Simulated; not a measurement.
**Stress against strain in ZrBr**

```yaml
crystal:
  lattice:
    - [1.75155, 1.01126, 9.35700]
    - [-1.75155, 1.01126, 9.35700]
    - [0.00000, -2.02252, 9.35700]
  atoms:
    - { symbol: Zr, position: [0.20920, 0.20920, 0.20920] }
    - { symbol: Zr, position: [0.79080, 0.79080, 0.79080] }
    - { symbol: Br, position: [0.39170, 0.39170, 0.39170] }
    - { symbol: Br, position: [0.60830, 0.60830, 0.60830] }
```

Atom numbers follow the list: Zr1, Zr2, Br3, Br4.

The geometry is COD entry 4343762, unchecked; take it as a test cell.

Computed with DFT, LDA, all-electron LAPW, scalar-relativistic.

The runs use a Γ-centred 10×10×10 k mesh, Fermi–Dirac smearing of 0.02 eV, basis error target 0.5 meV/atom, no spin polarisation.

The strain is applied along the Cartesian axes of the cell as listed (the other components stay zero). Fractional coordinates are held (clamped ions).

σ is the change of stress from the unstrained cell, whose pressure is -3.23 GPa (positive in compression); in σ tension is positive, so slopes are stress–strain coefficients at that pressure. In a metal the k mesh adds noise.

Only quantities that a quadratic follows smoothly over the whole series are listed; rougher ones are left out.

```csv
εzz,σzz (GPa),σxx (GPa)
-0.0200,-3.17,-1.06
0.0000,0.00,0.00
0.0100,1.40,0.51
0.0200,2.72,1.00
```

Problem. Fit the series and read off the stiffness at zero strain.

Solution. Least-squares fits y = p0 + p1 x + p2 x² to the rows give σzz (GPa): p1 = 147, p2 = -550; σxx (GPa): p1 = 51.5, p2 = -77. So C33 = 147 GPa and C13 = 52 GPa, for these axes.

Problem. One run, at εzz = -0.0100, is withheld. Predict its row.

Solution. The fits give -1.53, -0.52; the run gave -1.51, -0.52.

Run times: 5 timed runs behind this (inputs of 4 atoms) took 2 to 4.4 min of wall time each (median 3.6 min), on one thread of Arm Neoverse V1 or Intel Xeon 6975P-C (Granite Rapids). Launch command: `dft run input.yaml --threads 1 --pin off --max-ram 4096MiB --backend cpu --events-out ev --progress --plain --runs-dir out`. The hosts were shared, and the program was a development build.
